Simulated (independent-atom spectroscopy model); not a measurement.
## X-ray reflectivity of Ir / MoSe₂ / ZrO₂ / SiO₂

Model calculation of the specular X-ray reflectivity by Parratt recursion with Névot-Croce roughness and Henke factors; no beam divergence or background; θ is the grazing angle of incidence, not 2θ. Photon energy 10000 eV; layers from the top.

```csv
layer,density (g/cm³),thickness (nm),roughness of its top (nm)
Ir,19.91,22.3,0.31
MoSe₂,6.73,10.3,0.72
ZrO₂,5.55,5.72,0.26
SiO₂,2.2,substrate,0.78
```

(θ (°), log₁₀ R): (0.070, -0.01), (0.090, -0.01), (0.110, -0.02), (0.130, -0.02), (0.150, -0.02), (0.170, -0.02), (0.190, -0.03), (0.210, -0.03), (0.230, -0.04), (0.250, -0.04), (0.270, -0.05), (0.290, -0.05), (0.310, -0.06), (0.330, -0.07), (0.350, -0.08), (0.370, -0.09), (0.390, -0.11), (0.410, -0.14), (0.430, -0.19), (0.450, -0.34), (0.470, -0.70), (0.490, -0.73), (0.510, -0.76), (0.530, -1.13), (0.550, -1.46), (0.570, -1.25), (0.590, -1.21), (0.610, -1.32), (0.630, -1.55), (0.650, -1.89), (0.670, -1.98), (0.690, -1.69), (0.710, -1.57), (0.730, -1.68), (0.750, -2.04), (0.770, -2.41), (0.790, -2.27), (0.810, -2.11), (0.830, -2.06), (0.850, -2.07), (0.870, -2.18), (0.890, -2.42), (0.910, -2.73), (0.930, -2.68), (0.950, -2.45), (0.970, -2.36), (0.990, -2.42), (1.010, -2.56), (1.030, -2.75), (1.050, -2.95), (1.070, -3.00), (1.090, -2.83), (1.110, -2.68), (1.130, -2.67), (1.150, -2.81), (1.170, -3.06), (1.190, -3.21), (1.210, -3.16), (1.230, -3.10), (1.250, -3.08)

The reflectivity stays below one half from 0.45° on. Away from its ends the grid shows 6 minima deeper than 0.02 in log₁₀ R, and log₁₀ R is -3.1 at 1.25°.
